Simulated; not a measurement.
Given:

Be₁₂W:
Space group I4/mmm (No. 139); a = 7.1949 Å, b = 7.1949 Å, c = 4.1950 Å, α = 90.00°, β = 90.00°, γ = 90.00°

```
atom  site  symmetry       x       y       z
----  ----  --------  ------  ------  ------
Be      8i      m2m.  0.0000  0.3507  0.0000
Be      8f     ..2/m  0.2500  0.2500  0.2500
Be      8j      m2m.  0.0000  0.2103  0.5000
W       2a     4/mmm  0.0000  0.0000  0.0000
```
(The calculation used a cell of 13 atoms; values per cell refer to that cell.)

This is the r²SCAN-relaxed structure.

**Question.** All from plane-wave PAW r²SCAN, unless another level is named. Estimate the formation energy from the elements (no fitted shifts).

**Answer.** -0.11 eV/atom.

**Question.** What about the density of states at the Fermi level?

**Answer.** 0.08 states/eV per atom (mean over ±0.08 eV).

The first step of the workflow began from a Materials Project structure, measured or hypothetical; the Crystallography Open Database copy checked does not list it. Its standing as an ambient phase is unchecked. The cell was relaxed with r²SCAN under the symmetry of its start; whether a distortion lowers the energy is not shown. The run is not spin-polarised. Axis ratios of metals converge slowly with the k-mesh, so a and c are less sure than the volume. The references are the lowest solids computed at this level, not always the standard phases. Scalar-relativistic: spin–orbit coupling is off unless named, which matters more the heavier the elements.

Potentials: the later of the program's two PAW sets.
